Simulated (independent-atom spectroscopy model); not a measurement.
X-ray reflectivity of SiC / CuO / InP

Calculated: specular X-ray reflectivity by Parratt recursion with Névot-Croce roughness and Henke factors; no beam divergence or background; θ is the grazing angle of incidence, not 2θ. Photon energy 17479.3 eV; layers from the top.

```
layer  density (g/cm³)  thickness (nm)  roughness of its top (nm)
  SiC             2.78            4.71                       0.88
  CuO             5.42            37.6                       0.66
  InP             4.81       substrate                       0.87
```

```tsv
θ (°)	log₁₀ R
0.06	-0.01
0.07	-0.01
0.08	-0.01
0.09	-0.01
0.1	-0.01
0.11	-0.02
0.12	-0.02
0.13	-0.04
0.14	-0.07
0.15	-0.21
0.16	-0.99
0.17	-1.02
0.18	-1.80
0.19	-1.80
0.2	-1.89
0.21	-2.67
0.22	-3.30
0.23	-2.83
0.24	-3.04
0.25	-3.32
0.26	-3.56
0.27	-5.07
0.28	-3.48
0.29	-3.01
0.3	-3.02
0.31	-3.35
0.32	-3.41
0.33	-3.05
0.34	-2.95
0.35	-3.10
0.36	-3.34
0.37	-3.26
0.38	-3.09
0.39	-3.11
0.4	-3.30
0.41	-3.47
0.42	-3.38
0.43	-3.30
0.44	-3.38
0.45	-3.60
0.46	-3.73
0.47	-3.65
0.48	-3.62
0.49	-3.75
0.5	-3.99
0.51	-4.12
0.52	-4.05
0.53	-4.05
0.54	-4.21
0.55	-4.51
0.56	-4.68
0.57	-4.60
0.58	-4.60
0.59	-4.80
0.6	-5.20
0.61	-5.54
0.62	-5.40
0.63	-5.32
0.64	-5.43
0.65	-5.73
```

The reflectivity stays below one half from 0.16° on. Away from its ends the grid shows 9 minima deeper than 0.02 in log₁₀ R, and log₁₀ R is -5.7 at 0.65°.
